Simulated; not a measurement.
# K₂Be₂O₃: 41K NMR of the central transition

Cell: a Materials Project structure (computed, not necessarily an observed phase), atoms as given.

```
CELL_PARAMETERS angstrom
4.95623 0.00000 0.00000
0.00000 8.18780 0.00000
-2.72395 0.00000 5.83245
ATOMIC_POSITIONS crystal
K 0.21454 0.35424 0.92068
K 0.21454 0.14576 0.42068
K 0.78546 0.85424 0.57932
K 0.78546 0.64576 0.07931
Be 0.30283 0.50942 0.50382
Be 0.69717 0.00942 0.99618
Be 0.30283 0.99058 0.00382
Be 0.69717 0.49058 0.49618
O 0.00000 0.50000 0.50000
O 0.00000 0.00000 0.00000
O 0.38915 0.95889 0.79694
O 0.61084 0.45889 0.70306
O 0.38915 0.54111 0.29694
O 0.61084 0.04111 0.20306
```

Atoms are numbered from 1 in the order listed; like atoms form one site, named after its first atom.

Computed with an electronic-structure code: DFT, r2SCAN, plane waves and PAW (field gradients read without the response of the frozen cores, which leaves them typically 4 to 6 % off), scalar-relativistic, 500 eV cutoff, Γ-centred 5×3×4 k-points, Fermi–Dirac smearing 0.02 eV.

41K has I = 3/2 and Q = 73.40 mb (Pyykkö 2018); at 11.7 T its Larmor frequency is ν₀ = 12.8 MHz. Only the quadrupole interaction is simulated: positions count from each site's isotropic chemical shift, and shift anisotropy, dipolar and J coupling are left out.

Q: What does the 41K spectrum (static powder) show for each site?

A: 

```json
{"site": "K", "first shell": "6 O at 2.68–3.27 Å; also 5 Be at 3.02–3.63 Å, 4 K at 3.51–3.64 Å, 1 O at 3.53 Å", "C_Q (MHz)": "-3.46", "η": "0.38", "P_Q (MHz)": "3.54", "δ_QIS (ppm)": "-1925", "breadth (kHz)": "164"}
```

δ_QIS = −(ν_Q²/30ν₀²)[I(I+1) − 3/4](1 + η²/3) × 10⁶ ppm with ν_Q = 3|C_Q|/[2I(2I−1)]; it falls as 1/B₀² in ppm, and the breadth as 1/B₀ in kHz.

The largest force is 0.3 eV/Å, so the atoms aren't at the calculated equilibrium and relaxing them would move these values.

The run took 30 s of wall time (29 s of CPU time) and 1.1 GiB at its peak, on 1 thread of Intel Xeon 6975P-C (Granite Rapids) (x86_64; 16 cores open to the job, memory cap 3.0 GiB, no GPU), a shared host with a load of 0.7 a core.
